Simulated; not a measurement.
ZrO2:
```
ZrO2
1.0
    5.55246     0.00000     0.00000
    0.00000     9.98534     0.00000
    0.00000     0.00000     5.77861
Zr O
8 16
Direct
  0.14811   0.12977   0.90688
  0.64811   0.37023   0.09312
  0.35189   0.87023   0.40688
  0.85189   0.62977   0.59312
  0.85189   0.87023   0.09312
  0.35189   0.62977   0.90688
  0.64811   0.12977   0.59312
  0.14811   0.37023   0.40688
  0.83000   0.01470   0.84471
  0.33000   0.48530   0.15529
  0.67000   0.98530   0.34471
  0.17000   0.51470   0.65529
  0.17000   0.98530   0.15529
  0.67000   0.51470   0.84471
  0.33000   0.01470   0.65529
  0.83000   0.48530   0.34471
  0.47592   0.23194   0.87608
  0.97592   0.26806   0.12392
  0.02408   0.76806   0.37608
  0.52408   0.73194   0.62392
  0.52408   0.76806   0.12392
  0.02408   0.73194   0.87608
  0.97592   0.23194   0.62392
  0.47592   0.26806   0.37608
```

Relaxed with r²SCAN. Independent-particle spectrum: no excitons, no local fields, no scissors shift; 0.1 eV broadening; ε₁ of the summed bands alone.

Question: Tabulate the dielectric function from r²SCAN (plane waves, PAW).

Answer: 

```csv
E (eV),ε₁ xx,ε₂ xx,ε₁ yy,ε₂ yy,ε₁ zz,ε₂ zz
0.0,4.21,0.00,4.31,0.00,4.23,0.00
0.4,4.21,0.00,4.32,0.00,4.24,0.00
0.8,4.24,0.00,4.34,0.00,4.27,0.00
1.2,4.28,0.00,4.39,0.00,4.31,0.00
1.6,4.33,0.00,4.45,0.00,4.37,0.00
2.0,4.41,0.00,4.54,0.00,4.46,0.00
2.4,4.52,0.00,4.66,0.00,4.58,0.00
2.8,4.65,0.00,4.82,0.00,4.73,0.00
3.2,4.83,0.00,5.02,0.00,4.93,0.00
3.6,5.06,0.00,5.29,0.00,5.20,0.00
4.0,5.37,0.00,5.68,0.00,5.59,0.00
4.4,5.83,0.00,6.25,0.00,6.23,0.00
4.8,6.59,0.02,7.25,0.04,7.63,0.29
5.2,8.32,0.62,9.30,0.89,7.96,2.33
5.6,9.28,2.83,11.39,5.47,8.86,4.05
6.0,9.22,6.66,6.08,8.77,6.24,6.54
6.4,4.96,7.11,3.76,7.63,4.87,6.26
6.8,3.01,6.38,1.52,6.28,3.52,6.78
7.2,2.15,4.79,1.52,5.18,1.99,6.45
7.6,2.33,3.83,1.30,4.50,0.97,4.75
8.0,2.69,3.47,1.27,3.76,1.75,3.48
8.4,3.42,3.24,1.95,3.41,2.11,3.48
8.8,4.35,4.05,2.51,3.74,2.76,3.96
9.2,4.12,6.67,2.57,4.14,2.76,4.42
9.6,2.14,6.83,1.68,5.19,1.32,5.38
10.0,1.04,7.17,1.13,5.09,0.90,4.85
10.4,-1.61,5.98,0.09,4.91,0.31,4.78
10.8,-1.38,4.77,-0.46,4.34,-1.03,5.02
11.2,-1.67,4.24,-0.53,3.91,-1.41,2.97
11.6,-1.96,3.24,-1.00,3.54,-0.94,2.58
12.0,-1.81,2.48,-1.19,2.62,-0.55,2.23
```

Question: From ε at 5.3 eV (xx: 8.70 + 1.31i), find n, k, the normal reflectivity and the absorption coefficient.

Answer: n = 2.96, k = 0.221, R = 25 %, α = 2kE/ħc = 120000 cm⁻¹.

With all bands, ε∞ without local fields is 4.41 (xx), 4.52 (yy), 4.45 (zz). DFPT, with local fields, gives 4.37 (xx), 4.50 (yy), 4.43 (zz).

Space group Pbca. The cell is a constructed one: a structure type filled with these elements; the Crystallography Open Database copy checked does not list it. It is not the phase usual at ambient conditions (space group No. 14). The cell was relaxed with r²SCAN under the symmetry of its start; of distortions, only those at the zone centre were tested. No spin polarisation was allowed. Scalar-relativistic: spin–orbit coupling is off unless named, which matters more the heavier the elements.

Potentials: the later of the program's two PAW sets.
